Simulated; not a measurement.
Consider the following.

BeS:
Space group P6₃/mmc (No. 194); a = b = 3.3000 Å, c = 5.2547 Å, α = β = 90.00°, γ = 120.00°

```json
[
 {"atom": "Be", "site": "2a", "symmetry": "-3m.", "x": "0.0000", "y": "0.0000", "z": "0.0000"},
 {"atom": "S", "site": "2c", "symmetry": "-6m2", "x": "0.3333", "y": "0.6667", "z": "0.2500"}
]
```

This is the r²SCAN-relaxed structure.

Problem. All from plane-wave PAW r²SCAN, unless another level is named. Estimate the Bader charges.

Solution. Be +1.69, S -1.69 e.

Space group P6_3/mmc (NiAs type). The start of the workflow was typed in or built on a structure type; neither database checked (COD, Materials Project) lists it. COD files the formula under space group No. 216, so this cell is another polymorph or a model. Its standing as an ambient phase is unchecked. The cell was relaxed with r²SCAN under the symmetry of its start; whether a distortion lowers the energy is not shown.

Potentials: the earlier of the program's two PAW sets. The files were generated under PBE; for other functionals the program regenerates the frozen cores, and for LDA and PBEsol the local potential too.
